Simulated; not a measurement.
The relaxed structure here is a generated cell of Mo: the first start was made by placing the elements on the sites of a structure type, and the end was not matched to a known phase here, so it may be hypothetical. Known forms of Mo include space group No. 229.

One stationary structure of Mo. Method: PBEsol (plane waves to 420 eV, PAW, scalar-relativistic).

```cif
data_Mo6
_chemical_formula_sum 'Mo6'
_space_group_name_H-M_alt 'P 1'
_space_group_IT_number 1
_cell_length_a 4.42184
_cell_length_b 7.90757
_cell_length_c 2.65357
_cell_angle_alpha 90.000
_cell_angle_beta 90.000
_cell_angle_gamma 90.000
loop_
_space_group_symop_operation_xyz
  'x, y, z'
loop_
_atom_site_label
_atom_site_type_symbol
_atom_site_fract_x
_atom_site_fract_y
_atom_site_fract_z
_atom_site_occupancy
Mo1 Mo 0.50000 0.50000 0.98284 1
Mo2 Mo 0.00000 0.00000 0.01716 1
Mo3 Mo 0.00000 0.67173 0.33958 1
Mo4 Mo 0.50000 0.17173 0.66042 1
Mo5 Mo 0.50000 0.82827 0.66042 1
Mo6 Mo 0.00000 0.32827 0.33958 1
```

Problem. Find the space group and the Wyckoff positions (tolerance 0.01 Å).

Solution. Space group Pmmn, origin choice 1 (No. 59); a = 4.422 Å, b = 7.908 Å, c = 2.654 Å, α = β = γ = 90.00°

```
atom  site  symmetry       x       y       z
----  ----  --------  ------  ------  ------
Mo      2a       mm2  0.0000  0.0000  0.0172
Mo      4e       m..  0.0000  0.3283  0.3396
```

Problem. Give the shortest distances between elements (the closest pairs, up to four, under 3.6 Å).

Solution. Mo–Mo 2.65 Å.

| Item | Result |
|---|---|
| Volume per atom | 15.46 Å³ |
| Band gap | no gap (metallic) |
| Density of states at the Fermi level | about 0.85 states/eV/atom (0.05 eV Fermi–Dirac broadening, 11×6×17 k-mesh) |

No spin polarisation in the result.

The run could not lose the symmetry of its start: the end is stationary, and may be a saddle point rather than a minimum.

It was reached from a disturbed copy of a P6/mmm (No. 191) cell, against which it lies -0.26 eV/atom.
